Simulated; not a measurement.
LuIr2:
```
CELL_PARAMETERS angstrom
      0.00000     3.71312     3.71312
      3.71312     0.00000     3.71312
      3.71312     3.71312     0.00000
ATOMIC_POSITIONS crystal
  Ir 0.12500 0.12500 0.12500
  Ir 0.62500 0.12500 0.12500
  Ir 0.12500 0.12500 0.62500
  Ir 0.12500 0.62500 0.12500
  Lu 0.50000 0.50000 0.50000
  Lu 0.75000 0.75000 0.75000
```

Relaxed with PBEsol. Special points in fractions of this cell's reciprocal vectors: Γ (0.000, 0.000, 0.000); X (0.500, 0.000, 0.500); U (0.625, 0.250, 0.625); K (0.375, 0.375, 0.750); L (0.500, 0.500, 0.500); W (0.500, 0.250, 0.750).

**Question.** List the band energies nearest the Fermi level at these points for PBEsol with spin–orbit coupling in a plane-wave PAW code.

**Answer.** In eV from the Fermi level; about four levels below and three above (degenerate sets whole), none deeper than 8.9 eV; points with the same levels are listed once.

| k | below | above |
|---|---|---|
| Γ | -0.36 -0.36 -0.36 -0.36 -0.31 -0.31 | 0.03 0.03 0.03 0.03 |
| X | -0.41 -0.41 -0.41 -0.41 | 0.53 0.53 0.53 0.53 |
| U | -1.11 -1.11 -0.29 -0.29 | 0.01 0.01 0.81 0.81 |
| L | -0.33 -0.33 -0.04 -0.04 | 0.87 0.87 1.26 1.26 |
| W | -1.19 -1.19 -0.02 -0.02 | 0.02 0.02 0.82 0.82 |

Space group Fd-3m (cubic Laves (MgCu2 type)). The workflow started from an entry of the Crystallography Open Database (COD). Whether it is the stable phase at ambient conditions was not checked. The PBEsol relaxation kept the symmetry of its start; its stability against distortions is not shown here. The run is not spin-polarised.

Potentials: the later of the program's two PAW sets.
